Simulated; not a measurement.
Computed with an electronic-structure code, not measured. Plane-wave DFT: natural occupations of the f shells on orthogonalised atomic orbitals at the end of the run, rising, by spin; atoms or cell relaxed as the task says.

```
cell
1.0
     4.2576    7.3744    0.0000
    -4.2576    7.3744    0.0000
     0.0000    4.9163    6.9698
Eu Ca S Se Sr
1 3 4 4 4
Direct
  0.9991 0.9970 0.0055
  0.9983 0.4989 0.0078
  0.4998 0.9975 0.0050
  0.4949 0.5012 0.0043
  0.2545 0.2502 0.2450
  0.2472 0.7503 0.2471
  0.7542 0.2515 0.2421
  0.7533 0.7519 0.2395
  0.7480 0.7441 0.7587
  0.7468 0.2469 0.7587
  0.2474 0.7521 0.7536
  0.2494 0.2443 0.7592
  0.4986 0.5012 0.4934
  0.5098 0.0002 0.4884
  0.0096 0.4979 0.4905
  0.0058 0.0031 0.4934
```

Starting moments (μB): Eu 7; others 0.

| quantity | value |
| --- | --- |
| cell charge | 0 e |
| spin | collinear |
| scf start | atoms |
| lower state search | off |
| functional | PBE |
| wave cutoff | 420 eV |
| k mesh | 3, 3, 4 |
| k shift | 0, 0, 0 mesh steps |
| gaussian smearing | 0.05 eV |
| task | relax cell and atoms |

**Question.** How are the f shells occupied at the end?

**Answer.** 

| shell atom | shell element | shell spin | shell occupation 1 (e) | shell occupation 2 (e) | shell occupation 3 (e) | shell occupation 4 (e) | shell occupation 5 (e) | shell occupation 6 (e) | shell occupation 7 (e) |
| --- | --- | --- | --- | --- | --- | --- | --- | --- | --- |
| 1 | Eu | up | 0.97 | 0.97 | 0.97 | 0.99 | 0.99 | 0.99 | 0.99 |
| 1 | Eu | down | 0 | 0 | 0 | 0 | 0.01 | 0.01 | 0.01 |

Caveats: 4f shell without a U, which puts 4f levels too near the Fermi level; occupations loosely converged; open f or d shells may hold a state above the lowest.

The PBE cell relaxation behind this (16 atoms in its input) needed 4.3 min of wall time on 8 threads of Arm Neoverse V2, with a peak memory of 3 GiB. The command was `dft run input.yaml --threads 8 --pin off --max-ram 14336MiB --backend cpu --events-out ev --progress --plain --runs-dir out`. The host was shared with other jobs. The program was a development build.
